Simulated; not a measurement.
A starting guess for CaZrN2:

```yaml
crystal:
  lattice:
    - [6.10978, 0.00000, 0.00000]
    - [0.00000, 7.21546, 0.00000]
    - [0.00000, 0.00000, 5.81852]
  atoms:
    - { symbol: Ca, position: [0.08300, 0.62500, 0.00000] }
    - { symbol: Ca, position: [0.91700, 0.37500, 0.50000] }
    - { symbol: Ca, position: [0.58300, 0.87500, 0.00000] }
    - { symbol: Ca, position: [0.41700, 0.12500, 0.50000] }
    - { symbol: Zr, position: [0.07800, 0.12500, 0.00000] }
    - { symbol: Zr, position: [0.92200, 0.87500, 0.50000] }
    - { symbol: Zr, position: [0.57800, 0.37500, 0.00000] }
    - { symbol: Zr, position: [0.42200, 0.62500, 0.50000] }
    - { symbol: N, position: [0.06800, 0.11200, 0.36500] }
    - { symbol: N, position: [0.93200, 0.88800, 0.86500] }
    - { symbol: N, position: [0.56800, 0.38800, 0.36500] }
    - { symbol: N, position: [0.43200, 0.61200, 0.86500] }
    - { symbol: N, position: [0.09500, 0.64000, 0.39500] }
    - { symbol: N, position: [0.90500, 0.36000, 0.89500] }
    - { symbol: N, position: [0.59500, 0.86000, 0.39500] }
    - { symbol: N, position: [0.40500, 0.14000, 0.89500] }
```

Question: What pressure and largest force component does PBE in a plane-wave PAW code find here?

Answer: 5.2 GPa and 0.90 eV/Å.

Question: Cell and atoms are relaxed under the start's symmetry. What changes?

Answer: The volume grows by 0.3 % and the energy changes by -81 meV/atom; space group Pna2_1. Structure at the end of this first relaxation, on a coarse k-mesh:
```yaml
crystal:
  lattice:
    - [6.55819, 0.00000, 0.00000]
    - [0.00000, 7.95262, 0.00000]
    - [0.00000, 0.00000, 4.93360]
  atoms:
    - { symbol: Ca, position: [0.08044, 0.61994, 0.95201] }
    - { symbol: Ca, position: [0.91956, 0.38006, 0.45201] }
    - { symbol: Ca, position: [0.58044, 0.88006, 0.95201] }
    - { symbol: Ca, position: [0.41956, 0.11994, 0.45201] }
    - { symbol: Zr, position: [0.07142, 0.12726, 0.97222] }
    - { symbol: Zr, position: [0.92858, 0.87274, 0.47222] }
    - { symbol: Zr, position: [0.57142, 0.37274, 0.97222] }
    - { symbol: Zr, position: [0.42858, 0.62726, 0.47222] }
    - { symbol: N, position: [0.06313, 0.10658, 0.39923] }
    - { symbol: N, position: [0.93687, 0.89342, 0.89923] }
    - { symbol: N, position: [0.56313, 0.39342, 0.39923] }
    - { symbol: N, position: [0.43687, 0.60658, 0.89923] }
    - { symbol: N, position: [0.10640, 0.65133, 0.43655] }
    - { symbol: N, position: [0.89360, 0.34867, 0.93655] }
    - { symbol: N, position: [0.60640, 0.84867, 0.43655] }
    - { symbol: N, position: [0.39360, 0.15133, 0.93655] }
```

The start of the workflow was typed in or built on a structure type; neither database checked (COD, Materials Project) lists it. Its standing as an ambient phase is unchecked. The cell was relaxed with PBE under the symmetry of its start; whether a distortion lowers the energy is not shown. The run is not spin-polarised.

Potentials: the later of the program's two PAW sets.
